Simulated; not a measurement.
Crystals of one structure type (zinc blende) and one family of elements, relaxed and computed with an electronic-structure code at the PBEsol level (PAW).

```json
[
 {"crystal": "BN", "V (Å³/atom)": "5.86", "gap (eV)": "4.29"},
 {"crystal": "AlN", "V (Å³/atom)": "10.48", "gap (eV)": "3.19"},
 {"crystal": "GaN", "V (Å³/atom)": "11.38", "gap (eV)": "1.70"},
 {"crystal": "BP", "V (Å³/atom)": "11.54", "gap (eV)": "?"},
 {"crystal": "GaAs", "V (Å³/atom)": "22.66", "gap (eV)": "0.42"},
 {"crystal": "InP", "V (Å³/atom)": "25.40", "gap (eV)": "0.56"}
]
```

Question: Fit a straight line to E_g against V and predict the withheld value.

Answer: Least squares on the 5 shown rows: E_g = -0.184 × V + (4.821), with a scatter of 0.58. For BP this gives 2.70. The run itself gave 1.11, outside the scatter: the line misses something about this case.

All cells were relaxed under the symmetry of their starts (and spin orders); stability against distortions was not tested throughout. Scalar-relativistic: spin–orbit coupling is off unless named, which matters more the heavier the elements.

Potentials: the earlier of the program's two PAW sets. The files were generated under PBE; for other functionals the program regenerates the frozen cores, and for LDA and PBEsol the local potential too.
